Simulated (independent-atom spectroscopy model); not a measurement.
**CsLiH₄N₂: electron-excited X-ray lines**

Material: CsLiH₄N₂, density 2.748 g/cm³ (from a DFT-relaxed cell). Line intensities are computed for a thin foil, without absorption or detector efficiency. Only a fixed set of main lines is modelled (Kα, Kβ; from Sc Lℓ, Lη, Lα, Lβ1-4,6,15, Lγ1-3; from Gd Mα and Mβ, which are rough), and Siegbahn partners within 80 eV are merged at their weighted mean. Lines under 0.5 % are left out.

Conditions: 200 keV beam, spectrum up to 10 keV.

```csv
energy (keV),assignment,relative intensity
0.392,"N Kα1,2",96.3
3.795,Cs Lℓ,3.8
4.142,Cs Lη,1.2
4.285,"Cs Lα1,2",100.0
4.620,Cs Lβ1,44.7
4.690,"Cs Lβ3,4",17.7
4.781,Cs Lβ6,0.85
4.935,"Cs Lβ2,15",15.2
5.281,Cs Lγ1,6.9
5.549,"Cs Lγ2,3",4.0
```

Problem. How do the shares of the listed intensity compare with the atomic fractions?

Solution. Cs: 66.9 % of the intensity, 12.5 % of the atoms; N: 33.1 % of the intensity, 25.0 % of the atoms. Ionisation cross sections and fluorescence yields differ from line to line. No peak is listed for Li, H (not excited, outside the range or under the cut).
